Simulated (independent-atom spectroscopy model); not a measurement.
Cu₃B₅Pt₉: photoelectron survey

Material: Cu₃B₅Pt₉, density 15.833 g/cm³ (from a DFT-relaxed cell). Simulated without chemical shifts from Dirac-Slater cross sections, dipole angular factors and TPP-2M paths; analyser transmission is flat. The TPP-2M gap parameter is set to 0, which shortens the paths if the solid is an insulator. Listed are full shells bound by more than 14 eV, with kinetic energy above 150 eV and area above 1 % of the strongest (a doublet is listed only if both partners pass the cuts on binding and kinetic energy, and then whole if its stronger partner passes 1 %); Auger lines and the 2s levels of N, O and F are left out, and shallow levels are bands in real solids.

Input settings:

```yaml
task: "xps"
elements: ["Cu", "B", "Pt"]
counts: [3, 5, 9]
density: 15.833   # g/cm^3
photon_energy: 1486.7   # eV
source_analyser_angle: 54.7   # deg
valence_electrons: 138
tpp_gap_parameter: 0.0   # eV
```

Conditions: photon energy 1486.7 eV, 54.7° between source and analyser.

```tsv
binding energy (eV)	assignment	relative intensity
51.7	Pt 5p3/2	10.6
65.3	Pt 5p1/2	4.5
71.2	Pt 4f7/2	86.9
74.5	Pt 4f5/2	68.3
75.1	Cu 3p3/2	5.5
77.3	Cu 3p1/2	2.9
101.7	Pt 5s	4.6
122.5	Cu 3s	3.2
188.0	B 1s	2.5
314.6	Pt 4d5/2	100.0
331.6	Pt 4d3/2	68.0
519.4	Pt 4p3/2	44.6
609.1	Pt 4p1/2	15.4
725.4	Pt 4s	12.6
932.7	Cu 2p3/2	28.8
952.3	Cu 2p1/2	14.5
1096.7	Cu 2s	7.7
```

Q: How do the shares of the listed intensity compare with the atomic fractions?

A: Pt: 86.5 % of the intensity, 52.9 % of the atoms; Cu: 13.0 % of the intensity, 17.6 % of the atoms; B: 0.5 % of the intensity, 29.4 % of the atoms. Subshell cross sections and mean free paths differ from peak to peak.
